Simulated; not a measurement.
In DFT-PBE with PAW potentials, Ge in the hcp (Mg type) structure (P6_3/mmc) relaxes to a = 2.963 Å, c = 5.075 Å. Ge has 12 nearest neighbours from 2.96 Å (anticuboctahedral).

Electronic character: metallic (no gap).

An equation-of-state fit gives a bulk modulus of 63.8 GPa.

A made-up cell: these elements were put on the sites of a structure type; the Crystallography Open Database copy checked does not list it. It is not the phase usual at ambient conditions (space group No. 227). The PBE relaxation kept the symmetry of its start; its stability against distortions is not shown here. Spin–orbit coupling is left out wherever it is not named.

Potentials: the later of the program's two PAW sets.
